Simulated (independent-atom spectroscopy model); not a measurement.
## BaNaPrWO₆: microprobe k-ratios

Material: BaNaPrWO₆, density 6.033 g/cm³ (from a DFT-relaxed cell). Simulated microprobe data: single-scattering Monte Carlo (8000 tracks, Dirac elastic cross sections, Joy-Luo stopping), k-ratios against notional pure-element standards, absorption on the way out, no fluorescence or Coster-Kronig feeding. H to Be give no line. Absorption of lines under 1 keV comes from tables that are poor there, so their k-ratios are uncertain by tens of per cent; lines near an edge of the matrix are ill-defined too.

Beam 25 keV at normal incidence, take-off angle 40°.

```tsv
line	mass share (%)	k-ratio	k / mass fraction	escaping fraction	mean depth (nm)
Ba Lα	23.6	0.208	0.88	0.80	620
Na Kα	4.0	0.00891	0.23	0.13	710
Pr Lα	24.2	0.225	0.93	0.84	600
W Lα	31.6	0.272	0.86	0.91	530
O Kα	16.5	0.0740	0.45	0.14	730
```

Run: 0.92 s of CPU time on 1 thread of Intel(R) Xeon(R) Processor @ 2.60GHz (shared host), peak memory 0.87 GiB. The time includes the standards where they had not yet been cached.
